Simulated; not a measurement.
B:
```xyz
10
Lattice="2.9217 0.0000 0.0000 0.0000 5.0546 0.0000 0.0000 0.0000 33.0000" Properties=species:S:1:pos:R:3 pbc="T T F"
B      0.0000     1.6649    14.9685
B      0.0000     3.3897    14.9685
B      1.4609     0.8223    14.9709
B      1.4609     2.5273    14.8911
B      1.4609     4.2323    14.9709
B      0.0000     1.6649    18.0315
B      0.0000     3.3897    18.0315
B      1.4609     0.8223    18.0291
B      1.4609     2.5273    18.1089
B      1.4609     4.2323    18.0291
```
Free-standing layer in the xy plane with vacuum along z and no interaction between images.

Relaxed with r²SCAN+D4.

Question: Tabulate the total density of states from DFT-r²SCAN+D4 with PAW potentials.

Answer: States/eV per cell of 10 atoms, means over 0.25 eV bins, energy of the bin centre from the Fermi level.

```csv
E (eV),total
-7.85,1.21
-7.60,0.96
-7.35,1.17
-7.10,1.46
-6.85,1.86
-6.60,2.28
-6.35,2.71
-6.10,3.25
-5.85,3.46
-5.60,3.40
-5.35,3.01
-5.10,1.75
-4.85,1.75
-4.60,2.21
-4.35,1.89
-4.10,2.55
-3.85,2.55
-3.60,2.59
-3.35,2.58
-3.10,2.48
-2.85,3.41
-2.60,3.93
-2.35,3.88
-2.10,2.72
-1.85,2.45
-1.60,2.30
-1.35,2.35
-1.10,2.61
-0.85,2.41
-0.60,2.51
-0.35,2.54
-0.10,2.05
0.15,1.34
0.40,0.93
0.65,0.88
0.90,1.01
1.15,1.29
1.40,1.42
1.65,1.76
1.90,1.39
2.15,1.16
2.40,1.02
2.65,0.96
2.90,1.00
3.15,1.01
3.40,1.31
3.65,1.85
3.90,1.74
4.15,1.78
4.40,2.09
4.65,3.36
```

Space group Pmmm (bilayer, started AA). The layer was typed in or built on a layer type; whether it exists free-standing was not checked. Symmetry was held in the r²SCAN+D4 relaxation; its stability against distortions is not shown here.

Potentials: the later of the program's two PAW sets.
